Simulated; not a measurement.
# CaPdF₆: levels and charges under dearer methods

A database entry relaxed whole under r2SCAN at zero pressure (R-3, No. 148):

```
Ca Pd F
1.0
     2.59622    1.49893    4.88342
    -2.59622    1.49893    4.88342
     0.00000   -2.99785    4.88342
Ca Pd F
1 1 6
Direct
  0.50000 0.50000 0.50000
  0.00000 0.00000 0.00000
  0.21948 0.62247 0.92826
  0.92826 0.21948 0.62247
  0.62247 0.92826 0.21948
  0.78052 0.37753 0.07174
  0.07174 0.78052 0.37753
  0.37753 0.07174 0.78052
```

Its volume is 14.25 Å³ an atom, +0.5 % against the entry's 14.18, a cell as deposited in COD (1968).

Single points on this cell with plane-wave PAW DFT (r2SCAN 500 eV, hybrids 420 eV; fermi-dirac occupations of width 0.020 eV; no moments): r2SCAN on a 6×6×6 Γ-centred mesh; HSE06 on a 4×4×4 Γ-centred mesh; PBE0 on a 4×4×4 Γ-centred mesh.

Question: What does each level give for gap and charges?

Answer: The runs give:

```
 level  gap (eV), or kind  pressure (GPa)  Bader charge of Ca (e)  Bader charge of Pd (e)  Bader charge of F (e)
r2SCAN               2.70             0.0                   +1.73                   +1.94                  -0.61
 HSE06               4.50            -0.8                   +1.74                   +1.99                  -0.62
  PBE0               5.29            -0.9                   +1.74                   +1.99                  -0.62
```

Under r2SCAN the gap is 2.70 eV, over mesh and band path. HSE06 moves it by +1.80 eV and PBE0 by +2.60 eV; PBE0 keeps its exact exchange at long range, which widens the gap over HSE06's by 0.80 eV on their common mesh. The charge on Pd goes from +1.94 to +1.99 e under HSE06.

Caveats: the relaxation kept the start's symmetry; HSE06 is read on its mesh and at the zone's corners, PBE0 on its mesh alone; hybrid pressures are good to a few tenths of a GPa; pressure is positive in compression.

Cost: 4 timed runs behind this (inputs of 8 atoms) took 32 s to 3.1 min of wall time each, on 2 threads of Intel Xeon Platinum 8488C (Sapphire Rapids). Launch command: `dft run input.yaml --threads 2 --pin off --max-ram 5632MiB --backend cpu --events-out ev --progress --plain --runs-dir out`. The hosts were shared, so the times are rough. The program was a development build.
